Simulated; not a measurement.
A run. Input:

Input:
```yaml
crystal:
  lattice:
    - [0.0, 2.8318234033, 2.8318234033]
    - [2.8318234033, 0.0, 2.8318234033]
    - [2.8318234033, 2.8318234033, 0.0]
  atoms:
    - { symbol: Be, position: [0.5, 0.5, 0.5] }
    - { symbol: Te, position: [0.75, 0.75, 0.75] }
kpoints:
  mp_grid: { grid: [9, 9, 9] }
basis: { xc_grid: 2 }
hamiltonian:
  xc: pbe
  pseudopotentials: { kind: paw }
scf:
  occupations: { method: gaussian, width: 0.01 }
relax:
  f_tol: 0.01
  max_steps: 60
  cell: { stress_tol: 0.008 }
output: { eigenvalues: true }
```

Output (shortened):

```
Pseudopotential: Be, paw, valence charge 2
Pseudopotential: Te, paw, valence charge 16
Functional definition: PBE
Crystal: 2 atoms, lattice volume = 45.418 Å³
Basis set: ecut = 420 eV, 893 PW (Γ), exchange–correlation on 54×54×54 points (8 copies of the dense FFT grid, shifted against one another)
Bands: 13, of which v1, the nominal top of the filled ones, is band 9 counted from 1 (8 counted from 0)
Symmetry: 24 space group operations
Space group: F-43m (ITA 216), of the structure as read, at distance tolerance 3.6e-5 Å
k-points: 35 of 729 (time reversal used)
SCF iter   1: F=—  HF=-7073.445440 eV  |F-HF|=—  |Δ(HF+E_count)|=         —  Δρ=5.65e-4  dr2=2.03e-4  ethr=1.77e-3  ⟨swp⟩=7.3  Hψ=3009  notcnv=0
preconditioner: auto → none
SCF iter   2: F=—  HF=-7073.445246 eV  |F-HF|=—  |Δ(HF+E_count)|=   1.93e-4  Δρ=4.15e-4  dr2=1.30e-4  ethr=1.13e-6  ⟨swp⟩=2.3  Hψ=1223  notcnv=0
SCF iter   3: F=—  HF=-7073.445211 eV  |F-HF|=—  |Δ(HF+E_count)|=   3.57e-5  Δρ=2.18e-4  dr2=2.22e-5  ethr=7.20e-7  ⟨swp⟩=2.1  Hψ=585  notcnv=0
SCF iter   4: F=—  HF=-7073.445213 eV  |F-HF|=—  |Δ(HF+E_count)|=   2.01e-6  Δρ=1.25e-4  dr2=1.37e-5  ethr=1.23e-7  ⟨swp⟩=2.0  Hψ=778  notcnv=0
SCF iter   5: F=—  HF=-7073.445210 eV  |F-HF|=—  |Δ(HF+E_count)|=   2.47e-6  Δρ=7.95e-5  dr2=5.66e-6  ethr=7.61e-8  ⟨swp⟩=1.0  Hψ=455  notcnv=0
SCF iter   6: F=—  HF=-7073.445208 eV  |F-HF|=—  |Δ(HF+E_count)|=   1.84e-6  Δρ=3.06e-5  dr2=8.50e-7  ethr=3.15e-8  ⟨swp⟩=2.0  Hψ=590  notcnv=0
SCF iter   7: F=-7073.445208 eV  HF=-7073.445208 eV  |F-HF|=6.55e-8  |Δ(HF+E_count)|=   3.03e-7  Δρ=9.16e-6  dr2=7.46e-8  ethr=5.56e-10  ⟨swp⟩=3.3  Hψ=1837  notcnv=0
SCF 1 converged in 7 iterations: F = -7073.445208 eV  dr2 = 7.46e-8
relax step   1: F+E_penalty+E_count = -7073.44520798 eV  Δ(F+E_penalty+E_count) = +0.000e0 eV  max|allowed force component| = 1.214e-16 eV/Å  Δτ_max = 0.0000 Å  P = +0.006 GPa  Ω = 45.418 Å³  (7 SCF iters, dr2 threshold 1.00e-7 eV, accepted)
Crystal: 2 atoms, lattice volume = 45.418 Å³
iter 1 solved again at ethr=1.13e-6 eV; its pass at ethr=3.10e-3 eV (dr2=2.03e-4 eV) is discarded
SCF iter   1: F=—  HF=-7073.445230 eV  |F-HF|=—  |Δ(HF+E_count)|=         —  Δρ=9.53e-6  dr2=6.72e-8  ethr=1.13e-6  ⟨swp⟩=2.3  Hψ=4108  notcnv=0
preconditioner: auto → none
SCF iter   2: F=—  HF=-7073.445208 eV  |F-HF|=—  |Δ(HF+E_count)|=   2.20e-5  Δρ=1.09e-6  dr2=5.80e-10  ethr=3.73e-10  ⟨swp⟩=2.9  Hψ=876  notcnv=0
SCF iter   3: F=—  HF=-7073.445208 eV  |F-HF|=—  |Δ(HF+E_count)|=  1.31e-10  Δρ=5.23e-7  dr2=1.03e-10  ethr=3.22e-12  ⟨swp⟩=2.7  Hψ=797  notcnv=0
SCF iter   4: F=—  HF=-7073.445208 eV  |F-HF|=—  |Δ(HF+E_count)|=  3.37e-11  Δρ=1.12e-7  dr2=4.88e-12  ethr=5.73e-13 (applied; sched 1.00e-12)  ⟨swp⟩=2.0  Hψ=507  notcnv=0
SCF iter   5: F=-7073.445208 eV  HF=-7073.445208 eV  |F-HF|=9.09e-13  |Δ(HF+E_count)|=  3.64e-12  Δρ=1.33e-8  dr2=1.38e-13  ethr=1.00e-12  ⟨swp⟩=6.0  Hψ=1775  notcnv=0
SCF 2 converged in 5 iterations: F = -7073.445208 eV  dr2 = 1.38e-13
relax step   2: F+E_penalty+E_count = -7073.44520802 eV  Δ(F+E_penalty+E_count) = -3.563e-8 eV  max|allowed force component| = 1.388e-16 eV/Å  Δτ_max = 0.0000 Å  P = +0.005 GPa  Ω = 45.418 Å³  stress off target by 4.91e-3 GPa  SCF on the basis re-selected at …
basis re-selected at this cell: Δ(F+E_penalty+E_count) = -3.563e-8 eV, ΔP = -0.001 GPa vs the last step
the relaxation is at rest under the 24 symmetry operations that the run kept from its start: a minimum is not shown …
SCF converged after 5 iterations
Stability not checked: this state was not tested for a lower state beside it, because too few of the mixer's solves of this state at the end of the SCF gave a …
Free energy (F): -7073.445208 eV
Harris-Foulkes:  -7073.445208 eV  (|F-HF|=9.09e-13)
Internal energy: -7073.445208 eV  (E = F + TS)
E sigma→0 (E₀):  -7073.445208 eV
Fermi energy:    8.214943 eV
--- Per-component energies (eV) ---
  E_band       = -271.214227
  E_kinetic    = 199.403297
  E_local      = -1383.524486  (includes V_loc(G=0)·N_el)
  E_nonlocal   = -305.159068
  E_hartree    = 862.415782
  E_xc         = -143.190135
  E_vxc        = -123.904180  (∫ρ·V_xc dr)
  E_paw        = -4722.752739  (= ΣΔE_a)
  E_vpaw       = -382.861159  (= ΣTr[D̂ρ^β])
  E_aug_tail   = -0.000188  (compensation charges beyond the density's cutoff)
  E_ewald      = -1580.637670
  E_smearing   =  0.000000  (= −TS)
  E_closure    =  0.000000  (closes the sum)
  Σ components = -7073.445208   (vs F -7073.445208, Δ=0.00e0)
  [band-id]    e_kinetic+e_local+e_nonlocal+2·e_hartree+e_vxc+e_vpaw+e_augmentation_tail = -271.214220   (vs E_band -271.214227, Δ=6.95e-6)
--- Forces (eV/Å), atoms counted from 1 ---
  atom   1  Be     0.00000000     0.00000000     0.00000000
  atom   2  Te     0.00000000     0.00000000     0.00000000
  max |Σ_I F_I| component: 3.15e-16 eV/Å
--- Stress (GPa, compression-positive) ---
        0.004907       0.000000       0.000000
        0.000000       0.004907       0.000000
        0.000000       0.000000       0.004907
  P = ⅓ Tr σ = 0.0049 GPa (0.049 kbar)
--- Band table (eV; the first three rows and the last of 35) ---
  k-point 0: bands = ["-29.0111", "-29.0111", "-29.0111", "-28.9992", "-28.9992", "-5.0025", "7.1854", "7.1854", "7.1854", "10.8270", "10.8270", "10.8270", "10.8880"]
  k-point 1: bands = ["-29.0108", "-29.0107", "-29.0107", "-28.9992", "-28.9992", "-4.8884", "6.1098", "7.0007", "7.0007", "10.7293", "11.1007", "11.1007", "11.9869"]
  k-point 2: bands = ["-29.0103", "-29.0099", "-29.0099", "-28.9990", "-28.9990", "-4.5677", "4.3489", "6.6251", "6.6251", "10.5247", "11.5963", "11.5963", "13.7444"]
  k-point 34: bands = ["-29.0094", "-29.0081", "-29.0052", "-28.9998", "-28.9978", "-3.2426", "2.6414", "3.5955", "4.3134", "12.0188", "12.4012", "12.7653", "14.3186"]
--- Relaxed structure (1 steps of the walk, 1 accepted, 1 SCFs on fresh bases) ---
  F+E_penalty+E_count = -7073.44520802 eV   max|allowed force component| = 1.388e-16 eV/Å   (the final SCF, on the basis selected at the relaxed cell)
  cell:  # Å, volume = 45.4181 Å³
    - [0.0, 2.8318234033, 2.8318234033]
    - [2.8318234033, 0.0, 2.8318234033]
    - [2.8318234033, 2.8318234033, 0.0]
  atoms:
    - { symbol: Be, position: [0.49999999999999994, 0.49999999999999994, 0.49999999999999994] }
    - { symbol: Te, position: [0.75, 0.75, 0.75] }
```

Cost: around 2.6 core-seconds (rough) on shared cores.

The PBE relaxation kept the symmetry of its start. Spin–orbit coupling is left out wherever it is not named.

Potentials: the later of the program's two PAW sets.

The program is a plane-wave DFT code.
